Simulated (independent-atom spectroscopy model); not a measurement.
**Angle-resolved photoemission from 4 nm InP on Si**

Model calculation of the angle-resolved photoelectron peak ratio of a uniform film on a substrate, with effective attenuation lengths from TPP-2M inelastic mean free paths (nominal band gaps) corrected for elastic scattering by the single-scattering albedo, Dirac-Hartree-Slater cross sections, magic-angle geometry in the dipole approximation. Angles are from the surface normal. Film InP (4.56 g/cm³) on Si (2.33 g/cm³), photon energy 1486.7 eV, peaks In 3d5/2 (film) and Si 2s (substrate).

Attenuation lengths: 2.03 nm for the film peak in the film, 2.50 nm for the substrate peak in the film and 2.75 nm in the substrate.

The ratio is R = R∞·[1 − exp(−d/(L_f cos θ))]/exp(−d/(L_s cos θ)), with L_f and L_s the first two lengths and R∞ = 3.810 the ratio of the bulk signals, which holds the third.

```csv
emission angle (°),film/substrate ratio
0,16.2
10,16.7
20,18.3
30,21.6
40,28.3
45,34.2
50,43.6
55,59.7
```
